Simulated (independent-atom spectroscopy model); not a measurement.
Line intensities are computed for a thin foil, without absorption or detector efficiency. Only a fixed set of main lines is modelled (Kα, Kβ; from Sc Lℓ, Lη, Lα, Lβ1-4,6,15, Lγ1-3; from Gd Mα and Mβ, which are rough), and Siegbahn partners within 80 eV are merged at their weighted mean. Lines under 0.5 % are left out. Conditions: 80 keV beam, spectrum up to 40 keV.

Question: Every element of the compound shows at least one peak. Which elements are present, and in what ratio?

```csv
energy (keV),relative intensity
0.392,49.6
0.395,10.4
0.401,3.7
0.452,25.3
0.458,9.4
0.529,3.5
4.509,100.0
4.932,13.0
```

In this model the signal per atom, relative to the largest, is 0.496 for the peak at 0.392, 1.00 for the peak at 4.509.

Answer: TiN. Assignments: 0.392 N Kα1,2, 0.395 Ti Lℓ, 0.401 Ti Lη, 0.452 Ti Lα1,2, 0.458 Ti Lβ1, 0.529 Ti Lβ3,4, 4.509 Ti Kα1,2, 4.932 Ti Kβ1,3. Intensity over signal per atom gives N 49.6/0.496 ≈ 100, Ti 100.0/1.00 ≈ 100, in the ratio 1 : 1.
